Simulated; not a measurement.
Si (space group Ia-3)

```
Si
1.0
   -3.32932     3.32932     3.32932
    3.32932    -3.32932     3.32932
    3.32932     3.32932    -3.32932
Si
8
Direct
  0.20295   0.20295   0.20295
  0.50000   0.00000   0.29705
  0.29705   0.50000   0.00000
  0.00000   0.29705   0.50000
  0.79705   0.79705   0.79705
  0.50000   0.00000   0.70295
  0.70295   0.50000   0.00000
  0.00000   0.70295   0.50000
```

The volume is varied about the relaxed value V₀ at fixed cell shape. The atoms relax within the cell's symmetry.

Computed with PBE (plane waves to 420 eV, PAW, scalar-relativistic). k mesh 10×10×10 (Γ-centred), Fermi-Dirac smearing 0.05 eV. E stands for the smeared free energy. Compression counts positive. Si was relaxed with its symmetry unable to fall. This is one of several known forms of Si; the measured ambient cells at hand have space group No. 227. The zero of ΔE is the relaxed starting cell. The last digit holds for this mesh only.

```json
[
 {"V (Å³/atom)": "16.607", "ΔE (meV/atom)": "58.4"},
 {"V (Å³/atom)": "17.068", "ΔE (meV/atom)": "31.3"},
 {"V (Å³/atom)": "17.529", "ΔE (meV/atom)": "13.3"},
 {"V (Å³/atom)": "17.990", "ΔE (meV/atom)": "withheld"},
 {"V (Å³/atom)": "18.452", "ΔE (meV/atom)": "0.0"},
 {"V (Å³/atom)": "18.913", "ΔE (meV/atom)": "2.9"},
 {"V (Å³/atom)": "19.374", "ΔE (meV/atom)": "11.1"},
 {"V (Å³/atom)": "19.836", "ΔE (meV/atom)": "23.9"},
 {"V (Å³/atom)": "20.297", "ΔE (meV/atom)": "40.8"}
]
```

Q: Fit a third-order Birch-Murnaghan form (E₀, V₀, B₀, B₀′ free) to the given rows and predict ΔE at V = 17.990.

A: Least squares on the 8 given rows: ΔE = E₀ + (9V₀B₀/16)·y²·[2 + (B₀′ − 4)y], y = (V₀/V)^(2/3) − 1, with V₀ = 18.452 Å³/atom, B₀ = 84.01 GPa (160.2 GPa = 1 eV/Å³; the term in eV is multiplied by 1000), B₀′ = 4.35, E₀ = 0.01 meV/atom; root-mean-square residual 0.02 meV/atom. At 17.990 the fit gives 3.2 meV/atom; the calculation gives 3.2 meV/atom, the same to the digits shown. For the pressure the fit gives 2.3 GPa against the computed 2.3 GPa.

(A scan under strain: stresses follow from slopes of the energy per volume, elastic moduli from its curvatures.)
